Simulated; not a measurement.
W₃N in space group Fm-3m (No. 225; N on 4a, W on 4b, W on 8c) at seven volumes, r²SCAN (plane waves, PAW), scaled uniformly. One row is withheld.

```json
[
 {"V (Å³/atom)": "12.925", "P (GPa)": "28.56"},
 {"V (Å³/atom)": "13.351", "P (GPa)": "17.67"},
 {"V (Å³/atom)": "13.777", "P (GPa)": "8.32"},
 {"V (Å³/atom)": "14.203", "P (GPa)": "0.00"},
 {"V (Å³/atom)": "14.630", "P (GPa)": "?"},
 {"V (Å³/atom)": "15.056", "P (GPa)": "-13.15"},
 {"V (Å³/atom)": "15.482", "P (GPa)": "-18.35"}
]
```

**Question.** Fit the shown pressures and predict the withheld one.

**Answer.** Third-order Birch–Murnaghan: P = (3/2)B₀(x^(7/2) − x^(5/2))[1 + (3/4)(B′ − 4)(x − 1)] with x = (V₀/V)^(2/3). Least squares on the six rows gives V₀ = 14.207 Å³/atom, B₀ = 252.3 GPa, B′ = 3.82. At V = 14.630, x = 0.9806 and P = -7.00 GPa. The run itself gave -7.11 GPa.

A made-up cell: these elements were put on the sites of a structure type; neither database checked (COD, Materials Project) lists it. Whether it is the stable phase at ambient conditions was not checked. The r²SCAN relaxation kept the symmetry of its start. At this level the phase is mechanically unstable. No spin polarisation was allowed. Spin–orbit coupling is left out wherever it is not named.

Potentials: the earlier of the program's two PAW sets. The files were generated under PBE; for other functionals the program regenerates the frozen cores, and for LDA and PBEsol the local potential too.
